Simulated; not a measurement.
Si$_{3}$N$_{4}$:
```
CELL_PARAMETERS angstrom
      7.75224     0.00000     0.00000
     -3.87612     6.71364     0.00000
      0.00000     0.00000     5.61926
ATOMIC_POSITIONS crystal
  Si 0.08204 0.56957 0.19631
  Si 0.43043 0.51247 0.19631
  Si 0.48753 0.91796 0.19631
  Si 0.56957 0.08204 0.69631
  Si 0.51247 0.43043 0.69631
  Si 0.91796 0.48753 0.69631
  Si 0.91371 0.16715 0.98849
  Si 0.83285 0.74656 0.98849
  Si 0.25344 0.08629 0.98849
  Si 0.16715 0.91371 0.48849
  Si 0.74656 0.83285 0.48849
  Si 0.08629 0.25344 0.48849
  N  0.34467 0.39021 0.46903
  N  0.60979 0.95445 0.46903
  N  0.04555 0.65533 0.46903
  N  0.39021 0.34467 0.96903
  N  0.95445 0.60979 0.96903
  N  0.65533 0.04555 0.96903
  N  0.00000 0.00000 0.98915
  N  0.00000 0.00000 0.48915
  N  0.99658 0.31481 0.73493
  N  0.68519 0.68177 0.73493
  N  0.31823 0.00342 0.73493
  N  0.31481 0.99658 0.23493
  N  0.68177 0.68519 0.23493
  N  0.00342 0.31823 0.23493
  N  0.66667 0.33333 0.64074
  N  0.33333 0.66667 0.14074
```

Relaxed with r²SCAN. Special points in fractions of this cell's reciprocal vectors: Γ (0.000, 0.000, 0.000); M (0.500, 0.000, 0.000); K (0.333, 0.333, 0.000); A (0.000, 0.000, 0.500); L (0.500, 0.000, 0.500); H (0.333, 0.333, 0.500); H2 (0.333, 0.333, -0.500).

Question: List the band energies nearest the valence-band maximum at these points for plane-wave PAW r²SCAN.

Answer: In eV from the valence-band maximum; about four levels below and three above (degenerate sets whole), none deeper than 8.9 eV; points with the same levels are listed once.

```json
[
 {"k": "Γ", "below": "-0.75 -0.75 -0.73 -0.38 -0.06", "above": "5.34 5.34 5.58"},
 {"k": "M", "below": "-0.87 -0.70 -0.57 0.00", "above": "5.64 5.92 6.03"},
 {"k": "K", "below": "-0.98 -0.69 -0.69 0.00", "above": "6.08 6.08 6.28"},
 {"k": "A", "below": "-1.01 -1.01 -1.01 -1.01 -0.51 -0.51", "above": "6.70 6.70 6.70 6.70"},
 {"k": "L", "below": "-1.03 -1.03 -0.59 -0.59", "above": "5.98 5.98 6.28 6.28"},
 {"k": "H", "below": "-1.12 -1.11 -0.62 -0.62", "above": "5.92 5.92 6.43"}
]
```

Space group P31c. The workflow started from a Materials Project entry (that database holds measured and hypothetical structures alike); the Crystallography Open Database files this formula in space group No. 159, but the cells were not matched. This is the α phase, which is commonly made and persists at ambient conditions, as does the β phase (space group No. 176). Symmetry was held in the r²SCAN relaxation; its stability against distortions is not shown here.

Potentials: the earlier of the program's two PAW sets. The files were generated under PBE; for other functionals the program regenerates the frozen cores, and for LDA and PBEsol the local potential too.
